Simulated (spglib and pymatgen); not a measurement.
```
Ge
1.0
    3.99759     0.00000     0.00000
   -1.99879     3.46201     0.00000
    0.00000     0.00000     6.59938
Ge
4
Direct
  0.66667   0.33333   0.06290
  0.33333   0.66667   0.93710
  0.33333   0.66667   0.56290
  0.66667   0.33333   0.43710
```

Task: Compute the reciprocal basis b1, b2, b3 (a_i·b_j = 2π δ_ij).

Result: rows in 1/Å:
```
1.5717  0.9074  0.0000
0.0000  1.8149  0.0000
0.0000  0.0000  0.9521
```

Zone volume 2.716 Å⁻³.

Task: Reduce the Γ-centred 7×7×4 Monkhorst–Pack mesh by symmetry and time reversal: how many points are left?

Result: 24 of 196.

The structure is the DFT-relaxed one (GGA, GGA+U or r2SCAN) of Materials Project entry mp-1007760. By spglib and pymatgen, symprec 0.01 Å.
